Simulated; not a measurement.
## Equation of state of CaNi2 under BLYP+D3(BJ)

```cif
data_structure
_symmetry_space_group_name_H-M 'P 1'
_symmetry_Int_Tables_number 1
_cell_length_a 5.0384
_cell_length_b 5.0384
_cell_length_c 5.0384
_cell_angle_alpha 60.000
_cell_angle_beta 60.000
_cell_angle_gamma 60.000
_cell_volume 90.44
loop_
_atom_site_label
_atom_site_type_symbol
_atom_site_fract_x
_atom_site_fract_y
_atom_site_fract_z
_atom_site_occupancy
Ni1 Ni 0.12500 0.12500 0.62500 1
Ni2 Ni 0.12500 0.62500 0.12500 1
Ni3 Ni 0.62500 0.12500 0.12500 1
Ni4 Ni 0.12500 0.12500 0.12500 1
Ca1 Ca 0.75000 0.75000 0.75000 1
Ca2 Ca 0.50000 0.50000 0.50000 1
```

The cell is a database's computed one, not the measured one.

The cell was scaled at fixed shape and fractions and run with an electronic-structure code, built-in PAW, cutoff 420 eV; BLYP+D3(BJ), k mesh 7 × 7 × 7 on the cell of 6 atoms, fermi-dirac occupations of 0.05 eV, collinear spin, ferromagnetic start, no spin-orbit coupling. The potentials were made for PBE. Energies are those that the program minimises, any entropy of the smearing included. For a metal such a mesh isn't converged to the digits shown. The magnetic state is the one that the start led to, which needn't be the lowest.

| V (Å³/atom) | energy over the lowest row (meV/atom) |
| --- | --- |
| 14.1687 | 2.22 |
| 14.4702 | 0.00 |
| 14.7717 | 2.05 |
| 15.0731 | ? |
| 15.3746 | 17.19 |
| 15.6761 | 29.48 |
| 15.9775 | 44.44 |

Q: Fit the third-order Birch-Murnaghan form, give V0, B0 and B′, and predict the energy left open.

A: With y = (V0/V)^(2/3), E = E0 + (9 V0 B0/16) [(y - 1)³ B′ + (y - 1)² (6 - 4y)]. Least squares through the rows shown give V0 = 14.4702 Å³/atom, E0 = -0.01 meV, B0 = 109.2 GPa (1 eV/Å³ = 160.218 GPa) and B′ = 4.62, with a largest miss of 0.01 meV. At V = 15.0731 the form with these constants gives 7.92 meV; the run gave 7.93 meV an atom.

Timing: a run of the BLYP+D3(BJ) equation of state behind this (6 atoms in its input) took 57 s of wall time on 2 threads of Intel Xeon 6975P-C (Granite Rapids). The host was shared, and the program was a development build.
